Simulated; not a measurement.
In r²SCAN in a plane-wave PAW code, CdSiP2 in the chalcopyrite structure (I-42d) relaxes to a = 5.694 Å, c = 10.481 Å. Cd has 4 nearest neighbours from 2.57 Å (tetrahedral); Si has 4 nearest neighbours from 2.26 Å (tetrahedral). Against the elements it lies at -0.29 eV/atom, with no fitted shifts.

It is gapped at this level: 1.60 eV (direct). The valence maximum lies at Γ and the conduction minimum at Γ. HSE06 on the same cell gives 2.01 eV. Gap from r²SCAN with spin–orbit coupling: 1.60 eV. Electrons at the band edge weigh 0.28, 0.28, 0.64 mₑ (principal values). The hole mass is 0.17, 0.45, 0.45 mₑ (principal values).

The bulk modulus is 82.8 GPa. The relaxed-ion elastic constants in GPa are C11 = 127, C12 = 58.7, C13 = 66.8, C33 = 110, C44 = 57.9, C66 = 54.2. The elastic constants imply a Debye temperature near 393 K. Perturbation theory gives ε∞ = 9.71 (xx = yy), 9.42 (zz). Letting the ions move raises it to ε0 = 12.3 (xx = yy), 11.8 (zz). Born charges are Cd +2.01, Si +2.34, P -2.18 e. Without the LO–TO term the highest mode at Γ lies at 477 cm^-1.

The r²SCAN relaxation kept the symmetry of its start. The references are the lowest solids computed at this level, not always the standard phases. Spin–orbit coupling is left out wherever it is not named.

Potentials: the later of the program's two PAW sets.
